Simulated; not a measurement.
Input file for the program:

Input:
```yaml
crystal:
  lattice:
    - [0.0, 2.0851427319, 2.0851427319]
    - [2.0851427319, 0.0, 2.0851427319]
    - [2.0851427319, 2.0851427319, 0.0]
  atoms:
    - { symbol: Nb, position: [0.0, 0.0, 0.0] }
kpoints:
  mp_grid: { grid: [17, 17, 17] }
  band_path:
    path:
      - [[0.0, 0.0, 0.0], [0.5, 0.0, 0.5], [0.625, 0.25, 0.625]]  # Γ-X-U
      - [[0.375, 0.375, 0.75], [0.0, 0.0, 0.0], [0.5, 0.5, 0.5], [0.5, 0.25, 0.75], [0.5, 0.0, 0.5]]  # K-Γ-L-W-X
    npoints: 18
basis: { xc_grid: 2 }
hamiltonian:
  xc: pbesol
  pseudopotentials: { kind: paw }
scf:
  n_extra_bands: 8
  convergence: { dr2_threshold: 0.0000000001 }
  occupations: { method: gaussian, width: 0.1 }
checkpoint: { write: metal.run }
output:
  forces: true
  stress: true
  eigenvalues: true
  cutoff_correction: 700 eV
  dos:
    e_range: [-15.0, 12.0]
    de: 0.05
    nscf_kmesh: { grid: [26, 26, 26] }
    projected: { site_lists: { cell: [Nb] } }
```

Output (shortened):

```
Pseudopotential: Nb, paw, valence charge 13
Functional definition: PBEsol
Crystal: 1 atoms, lattice volume = 18.132 Å³
Basis set: ecut = 420 eV, 339 PW (Γ), exchange–correlation on 40×40×40 points (8 copies of the dense FFT grid, shifted against one another)
Bands: 15, of which v1, the nominal top of the filled ones, is band 7 counted from 1 (6 counted from 0)
Symmetry: 48 space group operations
Space group: Fm-3m (ITA 225), of the structure as read, at distance tolerance 2.6e-5 Å
k-points: 165 of 4913
SCF iter   1: F=—  HF=-4495.108203 eV  |F-HF|=—  |Δ(HF+E_count)|=         —  Δρ=4.32e-3  dr2=1.54e-3  ethr=1.77e-3  ⟨swp⟩=5.1  Hψ=13323  notcnv=0  defer=53
preconditioner: auto → none
SCF iter   2: F=—  HF=-4495.107873 eV  |F-HF|=—  |Δ(HF+E_count)|=   3.30e-4  Δρ=2.03e-3  dr2=1.98e-4  ethr=1.19e-5  ⟨swp⟩=2.1  Hψ=4359  notcnv=0  defer=112
SCF iter   3: F=—  HF=-4495.107878 eV  |F-HF|=—  |Δ(HF+E_count)|=   4.73e-6  Δρ=5.12e-4  dr2=1.25e-5  ethr=1.52e-6  ⟨swp⟩=1.0  Hψ=2128  notcnv=0  defer=112
SCF iter   4: F=—  HF=-4495.107880 eV  |F-HF|=—  |Δ(HF+E_count)|=   1.50e-6  Δρ=4.35e-5  dr2=1.27e-7  ethr=9.61e-8  ⟨swp⟩=1.1  Hψ=2278  notcnv=0  defer=112
SCF iter   5: F=—  HF=-4495.107880 eV  |F-HF|=—  |Δ(HF+E_count)|=   1.38e-7  Δρ=2.62e-6  dr2=8.72e-10  ethr=9.76e-10  ⟨swp⟩=2.3  Hψ=2991  notcnv=0  defer=112
SCF iter   6: F=-4495.107880 eV  HF=-4495.107880 eV  |F-HF|=9.09e-13  |Δ(HF+E_count)|=  2.07e-10  Δρ=4.79e-7  dr2=9.78e-12  ethr=1.00e-12  ⟨swp⟩=7.9  Hψ=9574  notcnv=0
SCF 1 converged in 6 iterations: F = -4495.107880 eV  dr2 = 9.78e-12
NSCF: frozen V_eff on 110 k-points
NSCF: frozen V_eff on 511 k-points
SCF converged after 6 iterations
Free energy (F): -4495.107880 eV
Harris-Foulkes:  -4495.107880 eV  (|F-HF|=9.09e-13)
Internal energy: -4495.099620 eV  (E = F + TS)
E sigma→0 (E₀):  -4495.103750 eV
Entropy (-TS):   -0.008260 eV (-8.260 meV/atom)
Estimated correction to a cutoff of 700 eV: -0.000487 eV
Fermi energy:    17.872470 eV
--- Per-component energies (eV) ---
  E_band       = -70.128537
  E_kinetic    = 395.078548
  E_local      = -698.542422  (includes V_loc(G=0)·N_el)
  E_nonlocal   = 121.514980
  E_hartree    = 216.583536
  E_xc         = -174.434850
  E_vxc        = -212.431769  (∫ρ·V_xc dr)
  E_paw        = -3017.756488  (= ΣΔE_a)
  E_vpaw       = -108.914942  (= ΣTr[D̂ρ^β])
  E_aug_tail   = 0.000008  (compensation charges beyond the density's cutoff)
  E_ewald      = -1337.731642
  E_core_change = 0.188709  (= ΣΔE_core)
  E_smearing   = -0.008260  (= −TS)
  E_closure    =  0.000000  (closes the sum)
  Σ components = -4495.107880   (vs F -4495.107880, Δ=0.00e0)
  [band-id]    e_kinetic+e_local+e_nonlocal+2·e_hartree+e_vxc+e_vpaw+e_augmentation_tail = -70.128525   (vs E_band -70.128537, Δ=1.21e-5)
--- Forces (eV/Å), atoms counted from 1 ---
  atom   1  Nb     0.00000000     0.00000000     0.00000000
  max |Σ_I F_I| component: 0.0 eV/Å
--- Stress (GPa, compression-positive) ---
       -0.001469       0.000000       0.000000
        0.000000      -0.001469       0.000000
        0.000000       0.000000      -0.001469
  P = ⅓ Tr σ = -0.0015 GPa (-0.015 kbar)
--- Band table (eV; the first three rows and the last of 165) ---
  k-point 0: bands = ["-36.7535", "-12.1089", "-12.1089", "-12.1089", "11.5760", "17.9504", "17.9504", "17.9504", "20.6721", "20.6721", "29.6710", "34.5066", "34.5066", "34.5066", "39.3140"]
  k-point 1: bands = ["-36.7460", "-12.1575", "-12.1148", "-12.1148", "11.7108", "17.8437", "18.0133", "18.0133", "20.6139", "20.6139", "29.9442", "33.9596", "34.7554", "34.7554", "40.0492"]
  k-point 2: bands = ["-36.7245", "-12.2953", "-12.1318", "-12.1318", "12.0948", "17.5764", "18.1737", "18.1737", "20.4874", "20.4874", "30.6659", "32.9087", "35.4739", "35.4739", "41.5355"]
  k-point 164: bands = ["-36.4543", "-13.0251", "-12.9418", "-12.5964", "15.1023", "16.4764", "16.9422", "19.8549", "23.2603", "27.7045", "28.6250", "29.4516", "31.9600", "39.4881", "39.6033"]
```

Cost: around 8 core-seconds (rough) on shared cores.

The workflow started from an entry of the Crystallography Open Database (COD), which files this formula under 2 space groups. It is not the phase usual at ambient conditions (space group No. 229). Symmetry was held in the PBEsol relaxation. At this level the phase is mechanically unstable. No spin polarisation was allowed. Spin–orbit coupling is left out wherever it is not named.

Potentials: the later of the program's two PAW sets.

The program is a plane-wave DFT code.
